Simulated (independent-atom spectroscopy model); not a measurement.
# Electron backscattering and penetration of V₃Se₄

Material: V₃Se₄, density 6.095 g/cm³ (from a cell in the Crystallography Open Database). Monte Carlo simulation with 6000 electron tracks, free-atom Dirac elastic cross sections and the Joy-Luo stopping power; no straggling, secondaries or channelling.

Beam tilt 60° from the normal.

```tsv
beam (keV)	backscatter coefficient	mean exit energy / beam energy	depth holding 99 % of tracks (nm)	median deposition depth (nm)	radius holding 90 % of exits (nm)
2	0.49	0.73	37	8.4	23
15	0.51	0.78	870	220	550
20	0.51	0.79	1400	380	870
```

Run: 1.0 s of CPU time on 1 thread of Intel(R) Xeon(R) Processor @ 2.60GHz (shared host), peak memory 0.87 GiB.
